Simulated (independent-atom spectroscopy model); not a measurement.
**X-ray reflectivity of W / HfO₂ / Bi₂Se₃ / SiO₂**

Simulated: specular X-ray reflectivity by Parratt recursion with Névot-Croce roughness and Henke factors; no beam divergence or background; θ is the grazing angle of incidence, not 2θ. Photon energy 17479.3 eV; layers from the top.

```tsv
layer	density (g/cm³)	thickness (nm)	roughness of its top (nm)
W	17.43	41.5	0.98
HfO₂	8.51	5.47	0.21
Bi₂Se₃	6.79	2.19	0.73
SiO₂	2.2	substrate	0.17
```

```
θ (°)  log₁₀ R
 0.06    -0.02
 0.07    -0.03
 0.08    -0.03
 0.09    -0.04
  0.1    -0.04
 0.11    -0.04
 0.12    -0.05
 0.13    -0.06
 0.14    -0.06
 0.15    -0.07
 0.16    -0.08
 0.17    -0.08
 0.18    -0.09
 0.19    -0.11
  0.2    -0.12
 0.21    -0.14
 0.22    -0.17
 0.23    -0.21
 0.24    -0.28
 0.25    -0.43
 0.26    -0.64
 0.27    -0.85
 0.28    -0.98
 0.29    -1.23
  0.3    -1.22
 0.31    -1.42
 0.32    -1.66
 0.33    -1.51
 0.34    -1.72
 0.35    -2.08
 0.36    -1.83
 0.37    -1.88
 0.38    -2.35
 0.39    -2.32
  0.4    -2.12
 0.41    -2.30
 0.42    -2.76
 0.43    -2.65
 0.44    -2.46
 0.45    -2.58
 0.46    -3.04
 0.47    -3.18
 0.48    -2.76
 0.49    -2.73
  0.5    -3.20
 0.51    -4.02
 0.52    -3.01
 0.53    -2.86
 0.54    -3.25
 0.55    -5.90
```

The reflectivity stays below one half from 0.25° on. Away from its ends the grid shows 6 minima deeper than 0.02 in log₁₀ R, and log₁₀ R is -5.9 at 0.55°.
